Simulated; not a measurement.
**Notes on YbSi2Au2**

```
Au Yb Si
1.0
     0.00000    4.26313    0.00000
     4.26313    0.00000    0.00000
     2.13157    2.13157   -4.99703
Au Yb Si
2 1 2
Direct
  0.75000 0.25000 0.50000
  0.25000 0.75000 0.50000
  0.00000 0.00000 0.00000
  0.37500 0.37500 0.25000
  0.62500 0.62500 0.75000
```

Single point with PBE, no spin polarisation. Cutoff 420 eV, PAW datasets, 6×6×6 Γ-centred k mesh, fermi-dirac filling (width 0.1 eV).

- Forces: The largest is on Si4 (and as large on other atoms): 2.15 eV/Å, components (0.00, 0.00, 2.15). It makes 120° with the line to a nearest neighbour, Au1 at 2.47 Å.
- Charges: Bader charges in e: Yb +1.45, Si +0.32, Au -1.04. In the mean Yb gives up most and Au takes most.
- Formation energy: -0.44 eV an atom against the elements' usual phases (free molecules for gases, crystals otherwise, with no correction for O₂ or N₂), so it is bound against them; other compounds may still compete. Relaxing would lower it.
- At the Fermi level: It is a metal, with about 2.7 states/eV a cell as the mean within 0.25 eV of the Fermi level, mostly Yb f (40 %), Si p (23 %) and Yb d (16 %).
- Stress: The pressure is 7.1 GPa (compression positive), so with the atoms held at these fractions the cell would first expand; the forces are large, so a full relaxation may end otherwise. The principal stresses 2.3, 9.6, 9.6 GPa differ, so its shape would change too.

Origin: a database entry at a rescaled volume. Caveats: no spin polarisation, so a magnetic state may lie lower; forces this large suggest misplaced atoms in the database entry; atoms or cell far from equilibrium; f levels without a U or exact exchange are poorly placed.

Run time: the run behind this (5 atoms in its input) took 91 s of wall time on one thread (processor not recorded). The program was a development build.
